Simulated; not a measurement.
The relaxed structure here is a generated cell of WC: the first start was made by placing the elements on the sites of a structure type, and the end was not matched to a known phase here, so it may be hypothetical. Known forms of WC include space group No. 187.

A relaxed structure of WC. Level of theory: PBEsol (plane waves to 420 eV, PAW, scalar-relativistic).

```cif
data_C2W2
_chemical_formula_sum 'W2 C2'
_space_group_name_H-M_alt 'P 1'
_space_group_IT_number 1
_cell_length_a 2.89275
_cell_length_b 2.89275
_cell_length_c 5.71662
_cell_angle_alpha 90.000
_cell_angle_beta 90.000
_cell_angle_gamma 120.000
loop_
_space_group_symop_operation_xyz
  'x, y, z'
loop_
_atom_site_label
_atom_site_type_symbol
_atom_site_fract_x
_atom_site_fract_y
_atom_site_fract_z
_atom_site_occupancy
W1 W 0.00000 0.00000 0.00000 1
W2 W 0.00000 0.00000 0.50000 1
C1 C 0.66667 0.33333 0.25000 1
C2 C 0.33333 0.66667 0.75000 1
```

### Question
Determine the symmetry and give the standard cell with its independent sites.

### Answer
Space group P6₃/mmc (No. 194); a = b = 2.893 Å, c = 5.717 Å, α = β = 90.00°, γ = 120.00°

| atom | site | symmetry | x | y | z |
|---|---|---|---|---|---|
| W | 2a | -3m. | 0.0000 | 0.0000 | 0.0000 |
| C | 2d | -6m2 | 0.6667 | 0.3333 | 0.2500 |

This is the NiAs type.

### Question
Give the shortest distances between elements (the closest pairs, up to four, under 3.6 Å).

### Answer
C–W 2.20 Å; W–W 2.86 Å; C–C 2.89 Å.

The volume per atom is 10.36 Å³. The band gap is no gap (metallic). The density of states at the Fermi level comes out as about 0.32 states/eV/atom (0.05 eV Fermi–Dirac broadening, 18×18×8 k-mesh).

No spin polarisation in the result.

The run could not lose the symmetry of its start; a randomly shaken copy of 8 atoms returns to this structure.
